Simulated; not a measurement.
With HSE06 (plane waves, PAW), CdTe in the wurtzite structure (P6_3mc) relaxes to a = 4.640 Å, c = 7.595 Å. Cd has 4 nearest neighbours from 2.84 Å (tetrahedral); Te has 4 nearest neighbours from 2.84 Å (tetrahedral).

The Kohn–Sham gap is 1.54 eV (direct). The valence maximum lies at Γ and the conduction minimum at Γ. Gap from HSE06 with spin–orbit coupling: 1.24 eV (at the special points and the edges found without it).

An equation-of-state fit gives a bulk modulus of 39.3 GPa. Bader charges are Cd +0.64, Te -0.64 e.

The workflow started from a Materials Project entry (that database holds measured and hypothetical structures alike); the Crystallography Open Database copy checked does not list it. It is not the phase usual at ambient conditions (space group No. 216). Symmetry was held in the HSE06 relaxation; its stability against distortions is not shown here. The hybrid was solved on a coarse mesh, the path and, where they were found, the r²SCAN edge points; its band edges are the extreme levels among these. Spin–orbit coupling is left out wherever it is not named.

Potentials: the earlier of the program's two PAW sets. The files were generated under PBE; for other functionals the program regenerates the frozen cores, and for LDA and PBEsol the local potential too.
